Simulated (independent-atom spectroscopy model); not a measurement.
## SmSI: calculated X-ray and electron spectroscopy data

Density 5.275 g/cm³ (from a cell in the Crystallography Open Database); formula mass 309 g/mol; mass fractions Sm 48.6 %, S 10.4 %, I 41.0 %.

**X-ray fluorescence.** Simulated primary fluorescence of a thick homogeneous sample (Sherman equation, xraylib cascade cross sections); no secondary enhancement or detector response. Only a fixed set of main lines is modelled (Kα, Kβ; from Sc Lℓ, Lη, Lα, Lβ1-4,6,15, Lγ1-3; from Gd Mα and Mβ, which are rough), and Siegbahn partners within 80 eV are merged at their weighted mean. Lines under 1 keV or 0.3 % are left out.

Conditions: 40 keV photons, incidence 45°, take-off 45° from the surface.

```tsv
energy (keV)	assignment	relative intensity	depth (μm)
3.936	I Lα1,2	0.44	2.5
28.317	I Kα2	53.2	55
28.612	I Kα1	100.0	56
32.276	I Kβ1,3	33.3	64
33.047	I Kβ2	6.9	66
```

The depth is the 1/e sampling depth of each line in this geometry.

**Photoelectron survey.** Simulated without chemical shifts from Dirac-Slater cross sections, dipole angular factors and TPP-2M paths; analyser transmission is flat. The TPP-2M gap parameter is set to 0, which shortens the paths if the solid is an insulator. Listed are full shells bound by more than 14 eV, with kinetic energy above 150 eV and area above 1 % of the strongest (a doublet is listed only if both partners pass the cuts on binding and kinetic energy, and then whole if its stronger partner passes 1 %); Auger lines and the 2s levels of N, O and F are left out, and shallow levels are bands in real solids.

Conditions: photon energy 1486.7 eV, 54.7° between source and analyser.

```
binding energy (eV)  assignment  relative intensity
               21.3       Sm 5p                 4.8
               37.4       Sm 5s                 1.6
               48.9     I 4d5/2                15.2
               50.6     I 4d3/2                10.5
              123.0        I 4p                20.0
              129.0       Sm 4d                54.7
              162.5     S 2p3/2                 6.5
              163.6     S 2p1/2                 3.3
              186.0        I 4s                 5.5
              230.9        S 2s                 8.1
              247.4    Sm 4p3/2                20.1
              265.6    Sm 4p1/2                 9.3
              347.2       Sm 4s                 7.5
              619.3     I 3d5/2                82.9
              630.8     I 3d3/2                56.7
              875.0     I 3p3/2                35.4
              931.0     I 3p1/2                15.7
             1072.0        I 3s                 9.2
             1083.4    Sm 3d5/2               100.0
             1110.9    Sm 3d3/2                66.0
```

**Photon attenuation.** Computed as the mass-weighted sum of elemental attenuation coefficients from the Elam tables.

| hν (keV) | μ/ρ (cm²/g) | half-value layer (mm) | photo (%) | coherent (%) | incoherent (%) |
| --- | --- | --- | --- | --- | --- |
| 6.31 | 331.7 | 0.00396 | 98.7 | 1.3 | 0.0 |
| 8.73 | 274.3 | 0.00479 | 98.8 | 1.2 | 0.0 |
| 17.48 | 43.94 | 0.0299 | 96.2 | 3.6 | 0.2 |
| 40 | 12.26 | 0.107 | 95.0 | 4.1 | 0.9 |
| 50 | 13.74 | 0.0956 | 96.6 | 2.6 | 0.8 |
| 80 | 4.000 | 0.328 | 93.0 | 4.1 | 2.8 |
| 140.5 | 0.9391 | 1.40 | 82.1 | 6.6 | 11.3 |
| 301 | 0.1946 | 6.75 | 47.3 | 7.8 | 44.9 |
| 511 | 0.1008 | 13.0 | 23.0 | 5.4 | 71.5 |
| 661.7 | 0.08062 | 16.3 | 15.6 | 4.1 | 80.3 |
